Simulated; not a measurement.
The relaxed structure here is a generated cell of Be: the first start was made by placing the elements on the sites of a structure type, and the end was not matched to a known phase here, so it may be hypothetical. Known forms of Be include space group No. 194.

The end point of a relaxation of Be. Space group Fm-3m (No. 225), fcc (Cu type). Calculation: r2SCAN (plane waves to 500 eV, PAW, scalar-relativistic).

```xyz
1
Lattice="0.0000 1.5799 1.5799 1.5799 0.0000 1.5799 1.5799 1.5799 0.0000" Properties=species:S:1:pos:R:3 pbc="T T T"
Be     0.0000     0.0000     0.0000
```

| Item | Result |
|---|---|
| Volume per atom | 7.89 Å³ |
| Density | 1.90 g/cm³ |
| Band gap | no gap (metallic) |
| Density of states at the Fermi level | about 0.13 states/eV/atom (0.05 eV Fermi–Dirac broadening, 25×25×25 k-mesh) |
| Shortest distances | Be–Be 2.23 Å |
| k-mesh | 25×25×25 |

No spin polarisation in the result.

The run could not lose the symmetry of its start: the end is stationary, and may be a saddle point rather than a minimum.
